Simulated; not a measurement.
Problem. Monolayer Au (flat triangular-type, P6/mmm in the vacuum cell, 1 atoms) is relaxed with DFT-r²SCAN+D4 with PAW potentials. What in-plane lattice constant results?

Solution. a = 2.711 Å.

Electronic character: metallic. Work function: 5.48 eV. Gap with spin–orbit coupling: none.

The layer was typed in or built on a layer type; whether it exists free-standing was not checked. It is flat by the symmetry kept. The cell was relaxed with r²SCAN+D4 under the symmetry of its start; whether a distortion lowers the energy is not shown. The pairwise dispersion correction was not fitted to metals. Spin–orbit coupling is left out wherever it is not named.

Potentials: the later of the program's two PAW sets.
